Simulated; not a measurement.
TaMoN in space group P4/nmm (No. 129; Mo on 2c, Ta on 2c, N on 2c), PBEsol (plane waves, PAW), all energies at zero smearing, with the estimated change up to a 700 eV cutoff added, with one set of potentials and settings (totals compare only within such a set). Cell of 6 atoms (2 Mo, 2 Ta, 2 N): -30170.269 eV.

```tsv
element	reference phase	E (eV/atom)
Mo	Im-3m, 1 atoms in the cell	-4897.4695
Ta	Im-3m, 1 atoms in the cell	-9806.5011
N	P2_13, 8 atoms in the cell	-378.4882
```

Formation energy per atom, worked out: (-30170.269 − 2×(-4897.4695) − 2×(-9806.5011) − 2×(-378.4882))/6 = -0.892 eV/atom (-86 kJ per mol of atoms), at 0 K, without zero-point energy or fitted corrections.

The workflow started from an entry of the Crystallography Open Database (COD). Its standing as an ambient phase is unchecked. The cell was relaxed with PBEsol under the symmetry of its start; whether a distortion lowers the energy is not shown. No spin polarisation was allowed. The references are the lowest solids computed at this level, not always the standard phases (solids in place of the gases). Scalar-relativistic: spin–orbit coupling is off unless named, which matters more the heavier the elements.

Potentials: the later of the program's two PAW sets.
